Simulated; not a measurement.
## Is this KAl4Zn stable against decomposition?

Method: DFT PBE, scalar-relativistic, plane waves, PAW. Settings: cutoff 420 eV, Γ-centred meshes spaced at most about 0.3 Å⁻¹, and about 0.25 Å⁻¹ or finer for metals (2π included), Gaussian smearing. No spin polarisation.

Formation energies are uncorrected and refer to the elements' standard structures at the same level.

All energies are static (0 K, no zero-point motion).

The competitors are the elements and 3 reference phases of this chemical system (from databases or known types: Al2Zn, AlZn3, KZn13), relaxed at the same level; other known phases may be missing.

The candidate was reached from: GdLuAl4 type (F-43m).

```xyz
6
Lattice="0.0000 4.0137 4.0137 4.0137 0.0000 4.0137 4.0137 4.0137 0.0000" Properties=species:S:1:pos:R:3 pbc="T T T"
K     2.0068    2.0068    2.0068
Al    3.0119    3.0119    5.0155
Al    3.0119    5.0155    3.0119
Al    5.0155    3.0119    3.0119
Al    5.0155    5.0155    5.0155
Zn    0.0000    0.0000    0.0000
```

The lowest competing mixture at this composition:

```
phase      space group             source  share of atoms  ΔE_f (eV/atom)
    K                -            element          0.1538         -0.0013
   Al                -            element          0.6667           0.000
KZn13  Fm-3c (No. 226)  Materials Project          0.1795          -0.075
```

The lowest database cell of K (-0.0013) lies slightly below the reference, hence the non-zero entry.

**Question.** What are the hull's energy here, the candidate's formation energy and its margin?

**Answer.** The hull lies at -0.014 eV/atom, the weighted sum of the last column. The candidate has 0.271 eV/atom, which is 0.29 eV/atom above it. The candidate matches no cell in the subsets of the Crystallography Open Database and the Materials Project at hand. A phase this far over the hull is unlikely to be made.
